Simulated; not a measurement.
Ca (bcc (W type)), relaxed with r²SCAN+D4 (plane waves, PAW): a = b = c = 4.408 Å, α = β = γ = 90.00°.

The same phase is relaxed and computed with PBEsol in the same code. What is the cell now?

a = b = c = 4.322 Å, α = β = γ = 90.00°.

Not the usual ambient phase: Ca, bcc (W type). All cells were relaxed under the symmetry of their starts (and spin orders); stability against distortions was not tested throughout.

Potentials: the later of the program's two PAW sets.

The program is a plane-wave DFT code.
